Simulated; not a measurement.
A starting guess for TaGe:

```yaml
crystal:
  lattice:
    - [4.14355, 0.00000, 0.00000]
    - [-2.07177, 3.58842, 0.00000]
    - [0.00000, 0.00000, 5.77509]
  atoms:
    - { symbol: Ta, position: [0.00000, 0.00000, 0.00000] }
    - { symbol: Ta, position: [0.00000, 0.00000, 0.50000] }
    - { symbol: Ge, position: [0.33333, 0.66667, 0.25000] }
    - { symbol: Ge, position: [0.66667, 0.33333, 0.75000] }
```

Question: What pressure does the unnamed program at the PBE level (PAW) find here?

Answer: -10.7 GPa.

Question: Cell and atoms are relaxed under the start's symmetry. What changes?

Answer: The volume shrinks by 13.2 % and the energy changes by -194 meV/atom; space group P6_3/mmc. Structure at the end of this first relaxation, on a coarse k-mesh:
```yaml
crystal:
  lattice:
    - [3.68297, 0.00000, 0.00000]
    - [-1.84148, 3.18954, 0.00000]
    - [0.00000, 0.00000, 6.34667]
  atoms:
    - { symbol: Ta, position: [0.00000, 0.00000, 0.00000] }
    - { symbol: Ta, position: [0.00000, 0.00000, 0.50000] }
    - { symbol: Ge, position: [0.33333, 0.66667, 0.25000] }
    - { symbol: Ge, position: [0.66667, 0.33333, 0.75000] }
```

A made-up cell: these elements were put on the sites of a structure type; neither database checked (COD, Materials Project) lists it. Whether it is the stable phase at ambient conditions was not checked. The PBE relaxation kept the symmetry of its start; whether a distortion lowers the energy is not shown. No spin polarisation was allowed. Scalar-relativistic: spin–orbit coupling is off unless named, which matters more the heavier the elements.

Potentials: the later of the program's two PAW sets.
